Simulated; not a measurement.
ethylene glycol on a (111) slab of Si (Fd-3m (No. 227)), 6 planes, outer planes Si (top) and Si (bottom), 1 a cell of 50.9 Å², relaxed and still whole (its atoms last):

```
CELL_PARAMETERS angstrom
7.66719 0.00000 0.00000
-3.83359 6.63998 0.00000
0.00000 0.00000 27.48056
ATOMIC_POSITIONS crystal
Si 0.66667 0.33333 0.29111
Si 0.66667 0.83333 0.29111
Si 0.16667 0.33333 0.29111
Si 0.16667 0.83333 0.29111
Si 0.50000 0.50000 0.31959
Si 0.50000 0.00000 0.31959
Si 0.00000 0.50000 0.31959
Si 0.00000 0.00000 0.31959
Si 0.00000 0.50000 0.40502
Si 0.00000 0.00000 0.40502
Si 0.50000 0.50000 0.40502
Si 0.50000 0.00000 0.40502
Si 0.83280 0.66695 0.43228
Si 0.83349 0.16642 0.43288
Si 0.33372 0.66647 0.43333
Si 0.33329 0.16697 0.43241
Si 0.34326 0.65894 0.52036
Si 0.32392 0.17409 0.51879
Si 0.82403 0.67208 0.51870
Si 0.84257 0.15755 0.51976
Si 0.16728 0.82925 0.53896
Si 0.16415 0.33590 0.55528
Si 0.66710 0.83543 0.55482
Si 0.66795 0.32812 0.53245
O 0.13406 0.09248 0.65424
C 0.33403 0.12138 0.65347
C 0.31369 0.91793 0.64009
O 0.13944 0.82016 0.60710
H 0.13166 0.18973 0.62966
H 0.42566 0.23639 0.62617
H 0.40522 0.17107 0.68934
H 0.44583 0.93037 0.62122
H 0.27570 0.81678 0.67142
H 0.06172 0.88986 0.61839
```

Level of theory: DFT PBE+D3(BJ), scalar-relativistic, plane waves, PAW. Cutoff 420 eV; k points 3×3×1 on the computed 34-atom cell (Γ-centred); Gaussian smearing, width 0.05 eV; no spin polarisation. A dipole correction removes the field between periodic images along c.

It binds with 1.46 eV a molecule against the clean slab and the free molecule (no zero-point or thermal terms); its shortest contact is O–Si 1.88 Å. Take first-order desorption with no barrier to adsorption, no reaction on the face and an assumed prefactor of 10^13 s⁻¹.

Q: How long does a molecule stay at 573 K?

A: τ = ν⁻¹·exp(E/k_BT) with k_BT = 0.0494 eV: E/k_BT = 29.6, so τ ≈ 7×10^-1 s. It leaves within a purge of seconds.

Q: Where does its peak lie in a desorption experiment heated at 5 K/s?

A: The peak obeys E/(k_B·T_p²) = (ν/β)·exp(−E/k_BT_p). Solving gives T_p ≈ 543 K (E/k_BT_p = 31.2). An error of 0.1 eV in E moves it by about 37 K, and larger molecules have larger prefactors, which lowers it.

Q: Is this physisorption or chemisorption?

A: The tightest contact, O–Si 1.88 Å, is 1.06 times the sum of covalent radii, and deformation and lateral interaction add up to +0.31 eV. This is chemisorption.

The clean reference is an ideal cut relaxed in this small cell. Real faces with dangling bonds reconstruct or are passivated, and a lower clean face would weaken the binding, shorten τ and lower T_p.

The molecule may also break up before it leaves, which wasn't tried.

Spin polarisation was left out, and a magnetic state may lie lower. An atom lies near a switch of its D3 coefficient C6 between reference coordination numbers, so the dispersion energy changes steeply there and can make or shift the minimum.

Wall times, where recorded: PBE+D3(BJ) cell relaxation (2 atoms), 4.2 s on 2 threads of AMD EPYC 7R43 (Zen 3); PBE+D3(BJ) single point (3 runs, 10 to 34 atoms), 13 to 58 s each on 2 threads of Arm Neoverse V1; PBE+D3(BJ) relaxation (4 runs, 10 to 34 atoms), 35 s to 30 min each on 2 to 4 threads of Arm Neoverse V1. Launch command of the longest: `dft run input.yaml --threads 2 --pin off --max-ram 6144MiB --backend cpu --events-out ev --progress --plain --runs-dir out`. The times give a sense of scale, and aren't a controlled comparison. The hosts were shared, and the program was a development build.
